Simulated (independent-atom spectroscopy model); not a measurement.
# LaSbO₄: X-ray fluorescence

Material: LaSbO₄, density 6.094 g/cm³ (from a DFT-relaxed cell). Simulated primary fluorescence of a thick homogeneous sample (Sherman equation, xraylib cascade cross sections); no secondary enhancement or detector response. Only a fixed set of main lines is modelled (Kα, Kβ; from Sc Lℓ, Lη, Lα, Lβ1-4,6,15, Lγ1-3; from Gd Mα and Mβ, which are rough), and Siegbahn partners within 80 eV are merged at their weighted mean. Lines under 1 keV or 0.3 % are left out.

Conditions: 8.048 keV photons, incidence 45°, take-off 45° from the surface.

```
energy (keV)  assignment  relative intensity  depth (μm)
       3.188       Sb Lℓ                 1.7         1.4
       3.437       Sb Lη                0.78         1.6
       3.604    Sb Lα1,2                56.1         1.7
       3.844      Sb Lβ1                32.7         1.9
       3.915    Sb Lβ3,4                13.0         1.9
       3.980      Sb Lβ6                0.51         2.0
       4.101   Sb Lβ2,15                 8.6         2.1
       4.121       La Lℓ                 5.2         2.1
       4.349      Sb Lγ1                 3.6         1.6
       4.529       La Lη                 1.4         1.5
       4.600    Sb Lγ2,3                 2.1         1.6
       4.649    La Lα1,2               100.0         1.6
       5.042      La Lβ1                58.2         1.7
       5.062      La Lβ4                 7.2         1.7
       5.143      La Lβ3                11.3         1.7
       5.212      La Lβ6                 1.0         1.8
       5.384   La Lβ2,15                19.3         1.9
       5.792      La Lγ1                 9.6         1.7
       6.069    La Lγ2,3                 4.1         1.6
```

The depth is the 1/e sampling depth of each line in this geometry.

Q: How do the shares of the listed intensity compare with the atomic fractions?

A: La: 64.6 % of the intensity, 16.7 % of the atoms; Sb: 35.4 % of the intensity, 16.7 % of the atoms. Excitation, fluorescence yield and absorption in the matrix differ from line to line. No peak is listed for O (not excited, outside the range or under the cut).
